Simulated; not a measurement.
(001) slab cut from the bulk of Hf₃N₂, 15 Å of vacuum:

```yaml
crystal:
  lattice:
    - [3.22553, 0.00000, 0.00000]
    - [-1.61276, 2.79339, 0.00000]
    - [0.00000, 0.00000, 33.11931]
  atoms:
    - { symbol: Hf, position: [0.66667, 0.33333, 0.22645] }
    - { symbol: Hf, position: [0.00000, 0.00000, 0.30278] }
    - { symbol: N, position: [0.33333, 0.66667, 0.34335] }
    - { symbol: Hf, position: [0.66667, 0.33333, 0.38231] }
    - { symbol: N, position: [0.00000, 0.00000, 0.42127] }
    - { symbol: Hf, position: [0.33333, 0.66667, 0.46183] }
    - { symbol: Hf, position: [0.66667, 0.33333, 0.53817] }
    - { symbol: N, position: [0.00000, 0.00000, 0.57873] }
    - { symbol: Hf, position: [0.33333, 0.66667, 0.61769] }
    - { symbol: N, position: [0.66667, 0.33333, 0.65665] }
    - { symbol: Hf, position: [0.00000, 0.00000, 0.69722] }
    - { symbol: Hf, position: [0.33333, 0.66667, 0.77355] }
```

Theory: DFT PBE, scalar-relativistic, plane waves, PAW. Cutoff 420 eV; k points 12×12×1 on the computed 12-atom cell (Γ-centred); Gaussian smearing, width 0.10 eV; no spin polarisation. A dipole correction removes the field between periodic images along c.

This base run converges in 11 iterations with a largest force of 0.510 eV/Å and a work function of 4.37 eV on the top face.

One setting at a time is then changed, some of them on purpose to poor values; changes count from the base run, energies are extrapolated to zero smearing, atoms stay where they are, and risky runs are capped at 50 to 100 iterations. The slab isn't stoichiometric (Hf2N).

Q: What happens with field of 0.1 V/Å along c?

A: It converges in 13 iterations; ΔE (meV/atom) -0.5, largest force (eV/Å) 0.515, largest change of a force (eV/Å) 0.005.

Q: What happens with vacuum of 7 Å?

A: It converges in 11 iterations; ΔE (meV/atom) -0.4, Δφ top (eV) -0.53, largest force (eV/Å) 0.517, largest change of a force (eV/Å) 0.016.

Q: What happens with the slab thickened to 17 atoms (same faces, atoms at the bulk's places)?

A: It converges in 11 iterations; Δφ top (eV) 0.00, largest force (eV/Å) 0.477.

Q: What happens with cutoff 200 eV?

A: It converges in 11 iterations; ΔE (meV/atom) +4807.7, Δφ top (eV) +0.14, largest force (eV/Å) 0.598, largest change of a force (eV/Å) 0.539.

Q: What happens with no dipole correction, vacuum of 15 Å?

A: It converges in 11 iterations; ΔE (meV/atom) 0.0, largest force (eV/Å) 0.510, largest change of a force (eV/Å) 0.000.

Spin-orbit coupling is left out, which matters for the bands of heavy elements. The smearing is narrow for a metal on this mesh. In some of the runs (vacuum 7, cutoff 200) charge leaks into the vacuum, so their work functions can be off.

Cost: 8 runs of about 5.9 core-minutes in all, on AMD EPYC 9R45 (Zen 5) (shared hosts).